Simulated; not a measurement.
Problem. Each is relaxed and computed with r²SCAN (plane waves, PAW). Which is the only one with a gap?
A. Cs2TcF6, P-3m1 (Cs on 2d, Tc on 1a, F on 6i)
B. LiTbCu2P2, P-3m1 (Li on 1b, Tb on 1a, Cu on 2d, P on 2d)
C. TbAl2Si2, P-3m1 (Tb on 1a, Al on 2d, Si on 2d)
D. MgAl2Ge2, P-3m1 (Mg on 1a, Al on 2d, Ge on 2d)

Solution. A, Cs2TcF6, P-3m1 (Cs on 2d, Tc on 1a, F on 6i). Cs2TcF6: gap 2.82 eV; TbAl2Si2: metal; MgAl2Ge2: metal; LiTbCu2P2: metal. Caveat: open 4f shells can settle in a state that is not the lowest. Spin orders computed, not proven ground states: Cs2TcF6, P-3m1 (Cs on 2d, Tc on 1a, F on 6i) ferromagnetic; TbAl2Si2, P-3m1 (Tb on 1a, Al on 2d, Si on 2d) ferromagnetic; LiTbCu2P2, P-3m1 (Li on 1b, Tb on 1a, Cu on 2d, P on 2d) ferromagnetic. Standing as an ambient phase not checked: Cs2TcF6, P-3m1 (Cs on 2d, Tc on 1a, F on 6i); TbAl2Si2, P-3m1 (Tb on 1a, Al on 2d, Si on 2d); MgAl2Ge2, P-3m1 (Mg on 1a, Al on 2d, Ge on 2d); LiTbCu2P2, P-3m1 (Li on 1b, Tb on 1a, Cu on 2d, P on 2d). All cells were relaxed under the symmetry of their starts (and spin orders); stability against distortions was not tested throughout. No Hubbard U is applied. Scalar-relativistic: spin–orbit coupling is off unless named, which matters more the heavier the elements.

Potentials: the later of the program's two PAW sets.
